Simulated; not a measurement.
# Zone-centre modes in K2LiBiF6

The calculation used an electronic-structure code, DFT PBE, scalar-relativistic, plane waves, PAW. Settings: plane waves to 420 eV, k-mesh 6×6×6 (Γ-centred), Gaussian smearing 0.05 eV. Spin–orbit coupling is left out, which can shift energies with elements as heavy as these. No spin polarisation.

Reference structure (relaxed at this level; it needn't be the usual structure):

```yaml
crystal:
  lattice:
    - [0.00000, 4.35949, 4.35949]
    - [4.35949, 0.00000, 4.35949]
    - [4.35949, 4.35949, 0.00000]
  atoms:
    - { symbol: K, position: [0.75000, 0.75000, 0.75000] }
    - { symbol: K, position: [0.25000, 0.25000, 0.25000] }
    - { symbol: Li, position: [0.50000, 0.50000, 0.50000] }
    - { symbol: Bi, position: [0.00000, 0.00000, 0.00000] }
    - { symbol: F, position: [0.73993, 0.26007, 0.26007] }
    - { symbol: F, position: [0.26007, 0.26007, 0.73993] }
    - { symbol: F, position: [0.26007, 0.73993, 0.73993] }
    - { symbol: F, position: [0.26007, 0.73993, 0.26007] }
    - { symbol: F, position: [0.73993, 0.26007, 0.73993] }
    - { symbol: F, position: [0.73993, 0.73993, 0.26007] }
```

Harmonic modes by finite displacements of 0.02 Å, without the LO–TO term.

**Question.** At this geometry, is the structure stable against these modes?

**Answer.** No: 3 modes are unstable, the strongest at 76i cm⁻¹.

**Question.** List the wavenumbers in cm⁻¹.

**Answer.** 76i, 76i, 76i, 0, 0, 0, 52, 52, 52, 68, 68, 68, 86, 86, 86, 127, 127, 127, 197, 197, 197, 216, 216, 216, 337, 337, 343, 343, 343, 460.

Cost: 1 run of about 4.8 core-minutes, on Arm Neoverse N1 (shared hosts).